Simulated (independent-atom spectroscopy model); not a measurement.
X-ray reflectivity of Co / Ru / GaAs

Calculated: specular X-ray reflectivity by Parratt recursion with Névot-Croce roughness and Henke factors; no beam divergence or background; θ is the grazing angle of incidence, not 2θ. Photon energy 8047.8 eV; layers from the top.

```
layer  density (g/cm³)  thickness (nm)  roughness of its top (nm)
   Co             8.66            8.68                       0.24
   Ru            11.47            39.5                       0.62
 GaAs             5.32       substrate                       0.95
```

| θ (°) | log₁₀ R |
| --- | --- |
| 0.07 | -0.02 |
| 0.09 | -0.03 |
| 0.11 | -0.04 |
| 0.13 | -0.04 |
| 0.15 | -0.05 |
| 0.17 | -0.06 |
| 0.19 | -0.07 |
| 0.21 | -0.08 |
| 0.23 | -0.09 |
| 0.25 | -0.10 |
| 0.27 | -0.11 |
| 0.29 | -0.13 |
| 0.31 | -0.15 |
| 0.33 | -0.17 |
| 0.35 | -0.20 |
| 0.37 | -0.24 |
| 0.39 | -0.31 |
| 0.41 | -0.41 |
| 0.43 | -0.61 |
| 0.45 | -1.13 |
| 0.47 | -2.24 |
| 0.49 | -1.66 |
| 0.51 | -1.45 |
| 0.53 | -1.42 |
| 0.55 | -1.26 |
| 0.57 | -1.49 |
| 0.59 | -1.43 |
| 0.61 | -1.37 |
| 0.63 | -1.63 |
| 0.65 | -1.74 |
| 0.67 | -1.62 |
| 0.69 | -1.79 |
| 0.71 | -2.18 |
| 0.73 | -2.10 |
| 0.75 | -2.06 |
| 0.77 | -2.44 |
| 0.79 | -2.83 |
| 0.81 | -2.50 |
| 0.83 | -2.56 |
| 0.85 | -3.07 |
| 0.87 | -2.89 |
| 0.89 | -2.57 |
| 0.91 | -2.65 |
| 0.93 | -2.93 |
| 0.95 | -2.72 |
| 0.97 | -2.52 |
| 0.99 | -2.58 |
| 1.01 | -2.80 |
| 1.03 | -2.75 |
| 1.05 | -2.60 |
| 1.07 | -2.64 |
| 1.09 | -2.85 |
| 1.11 | -2.95 |
| 1.13 | -2.84 |
| 1.15 | -2.84 |
| 1.17 | -3.05 |
| 1.19 | -3.27 |
| 1.21 | -3.21 |
| 1.23 | -3.17 |
| 1.25 | -3.34 |

The reflectivity stays below one half from 0.39° on. Away from its ends the grid shows 10 minima deeper than 0.02 in log₁₀ R, and log₁₀ R is -3.3 at 1.25°.
